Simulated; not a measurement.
Problem. Each is relaxed and computed with r²SCAN in a plane-wave PAW code. Which alone has a direct gap?
A) ZrS3, P2_1/m (Zr on 2e, S on 2e, S on 2e, S on 2e)
B) ZrS2, CdI2 type
C) HfS2, CdI2 type
D) PtS, P4_2/mmc (Pt on 2c, S on 2e)

Solution. D, PtS, P4_2/mmc (Pt on 2c, S on 2e). PtS: gap 0.78 eV (direct); HfS2: gap 1.55 eV (indirect); ZrS3: gap 1.49 eV (indirect); ZrS2: gap 1.37 eV (indirect). Standing as an ambient phase not checked: PtS, P4_2/mmc (Pt on 2c, S on 2e); ZrS3, P2_1/m (Zr on 2e, S on 2e, S on 2e, S on 2e). Weakly bound layers, chains or molecules computed without a dispersion correction, so cells and soft constants are ill determined: HfS2, CdI2 type; ZrS3, P2_1/m (Zr on 2e, S on 2e, S on 2e, S on 2e); ZrS2, CdI2 type. All cells were relaxed under the symmetry of their starts (and spin orders); stability against distortions was not tested throughout. Rows with no word on spin ran without spin polarisation. Spin–orbit coupling is left out wherever it is not named.

Potentials: the earlier of the program's two PAW sets.
